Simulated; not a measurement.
Sr$_{2}$ZrTiO$_{6}$:
```
CELL_PARAMETERS angstrom
      4.03105     0.00000     0.00000
      0.00000     4.03105     0.00000
      0.00000     0.00000     7.99493
ATOMIC_POSITIONS crystal
  Sr 0.00000 0.00000 0.76418
  O  0.50000 0.50000 0.76172
  Ti 0.50000 0.50000 0.00000
  O  0.50000 0.00000 0.00000
  O  0.00000 0.50000 0.00000
  Sr 0.00000 0.00000 0.23582
  O  0.50000 0.50000 0.23828
  Zr 0.50000 0.50000 0.50000
  O  0.50000 0.00000 0.50000
  O  0.00000 0.50000 0.50000
```

Relaxed with PBEsol. Special points in fractions of this cell's reciprocal vectors: Γ (0.000, 0.000, 0.000); X (0.000, 0.500, 0.000); M (0.500, 0.500, 0.000); Z (0.000, 0.000, 0.500); R (0.000, 0.500, 0.500); A (0.500, 0.500, 0.500).

Q: List the band energies nearest the valence-band maximum at these points for DFT-PBEsol with spin–orbit coupling with PAW potentials.

A: In eV from the valence-band maximum; about four levels below and three above (degenerate sets whole), none deeper than 8.9 eV; points with the same levels are listed once.

| k | below | above |
|---|---|---|
| Γ | -0.28 -0.28 -0.19 -0.19 | 1.84 1.84 2.39 2.39 |
| X | -0.40 -0.40 -0.09 -0.09 | 2.60 2.60 3.50 3.50 |
| M | -0.03 -0.03 0.00 0.00 | 3.92 3.92 3.93 3.93 |
| Z | -0.37 -0.37 -0.24 -0.24 | 1.85 1.85 3.05 3.05 |
| R | -0.52 -0.52 -0.42 -0.42 | 3.12 3.12 3.49 3.49 |
| A | -0.17 -0.17 -0.01 -0.01 | 3.91 3.91 3.92 3.92 |

Space group P4/mmm. The start of the workflow was typed in or built on a structure type; neither database checked (COD, Materials Project) lists it. Its standing as an ambient phase is unchecked. Symmetry was held in the PBEsol relaxation. At this level the phase is dynamically unstable (imaginary phonons). The workflow began spin-polarised and lost its moments.

Potentials: the earlier of the program's two PAW sets. The files were generated under PBE; for other functionals the program regenerates the frozen cores, and for LDA and PBEsol the local potential too.
